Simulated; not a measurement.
Si$_{3}$N$_{4}$ in space group Fd-3m (No. 227; Si on 16c, Si on 8b, N on 32e) is relaxed with the unnamed program at the PBE level (PAW). What lattice parameters of the conventional cell result?

a = 7.789 Å.

Give the free coordinates with the occupied sites.

In one choice of origin and axes:

```tsv
atom	site	symmetry	x	y	z
Si	16c	.-3m	0.1250	0.1250	0.1250
Si	8b	-43m	0.5000	0.5000	0.5000
N	32e	.3m	0.3675	0.3675	0.3675
```

Is it a metal or does it have a gap at this level?

A gap of 3.34 eV, indirect.

The PBE relaxation kept the symmetry of its start.

Potentials: the later of the program's two PAW sets.
